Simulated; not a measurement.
An input:

Input:
```yaml
crystal:
  lattice:
    - [1.7485598586, -2.9085851094, 0.0]
    - [1.7485598586, 2.9085851094, 0.0]
    - [0.0, 0.0, 6.7918275615]
  atoms:
    - { symbol: H, position: [0.553143633, 0.446856367, 0.969809391] }
    - { symbol: H, position: [0.446856367, 0.553143633, 0.030190609] }
    - { symbol: H, position: [0.446856367, 0.553143633, 0.469809391] }
    - { symbol: H, position: [0.553143633, 0.446856367, 0.530190609] }
kpoints:
  mp_grid: { grid: [9, 9, 4] }
hamiltonian:
  xc: r2scan
  dispersion: d4
  pseudopotentials: { kind: paw }
scf:
  occupations: { method: gaussian, width: 0.01 }
relax:
  f_tol: 0.01
  max_steps: 60
  cell: { stress_tol: 0.015 }
output: { eigenvalues: true }
```

**Question.** How many symmetry operations and irreducible k-points will the run report?

**Answer.** 8 operations, 75 of 324 k-points.

**Question.** With a cutoff of 500 eV, how many plane waves at Γ?

**Answer.** 1761.

It took around 90 core-seconds (rough) on shared server cores.

Space group Cmcm. The workflow started from a Materials Project entry (that database holds measured and hypothetical structures alike); the Crystallography Open Database copy checked does not list it. It is not the usual solid phase (space group No. 194). The cell was relaxed with r²SCAN+D4 under the symmetry of its start; whether a distortion lowers the energy is not shown. The substance is a gas or liquid at ambient conditions.

Potentials: the later of the program's two PAW sets.

The program is a plane-wave DFT code.
